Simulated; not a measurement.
# Is this TlPb₂ stable against decomposition?

Computed with DFT PBE, scalar-relativistic, plane waves, PAW. Settings: cutoff 420 eV, Γ-centred meshes spaced at most about 0.3 Å⁻¹, and about 0.25 Å⁻¹ or finer for metals (2π included), Gaussian smearing. No spin polarisation.

Formation energies are uncorrected and refer to the elements' standard structures at the same level.

Temperature and zero-point effects are left out. For metals, differences of a few meV/atom aren't resolved. These runs have no spin–orbit coupling, which can matter for Pb and Tl.

The competitors are the elements and 2 reference phases of this chemical system (from databases or known types: Tl3Pb, TlPb), relaxed at the same level; other known phases may be missing.

The candidate was reached from: NbS2 type (R-3m).

```
CELL_PARAMETERS angstrom
1.77458 1.02455 8.75157
-1.77458 1.02455 8.75157
0.00000 -2.04911 8.75157
ATOMIC_POSITIONS crystal
Tl 0.00000 0.00000 0.00000
Pb 0.22133 0.22133 0.22133
Pb 0.77867 0.77867 0.77867
```

**Question.** Where does it stand against these competitors?

**Answer.** Too close to call. Its formation energy is -0.001 eV/atom. The lowest competing mixture at this composition is this:

| phase | space group | source | share of atoms | ΔE_f (eV/atom) |
| --- | --- | --- | --- | --- |
| Tl | - | element | 0.3333 | -0.0058 |
| Pb | - | element | 0.6667 | -0.0066 |

The lowest database cells of Tl (-0.0058) and Pb (-0.0066) lie slightly below the reference, hence the non-zero entries.

The mixture lies at -0.006 eV/atom, and the candidate lies level with it within the noise. The candidate matches no cell in the subsets of the Crystallography Open Database and the Materials Project at hand.
